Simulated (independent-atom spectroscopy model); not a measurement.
# Angle-resolved photoemission from 0.36 nm HfO₂ on Si

Calculated: angle-resolved photoelectron peak ratio of a uniform film on a substrate, with effective attenuation lengths from TPP-2M inelastic mean free paths (nominal band gaps) corrected for elastic scattering by the single-scattering albedo, Dirac-Hartree-Slater cross sections, magic-angle geometry in the dipole approximation. Angles are from the surface normal. Film HfO₂ (9 g/cm³) on Si (2.33 g/cm³), photon energy 1486.7 eV, peaks Hf 4d5/2 (film) and Si 2s (substrate).

Attenuation lengths: 1.72 nm for the film peak in the film, 1.78 nm for the substrate peak in the film and 2.75 nm in the substrate.

The ratio is R = R∞·[1 − exp(−d/(L_f cos θ))]/exp(−d/(L_s cos θ)), with L_f and L_s the first two lengths and R∞ = 2.978 the ratio of the bulk signals, which holds the third.

| emission angle (°) | film/substrate ratio |
| --- | --- |
| 0 | 0.690 |
| 10 | 0.701 |
| 20 | 0.739 |
| 30 | 0.809 |
| 40 | 0.928 |
| 45 | 1.02 |
| 50 | 1.14 |
| 55 | 1.30 |
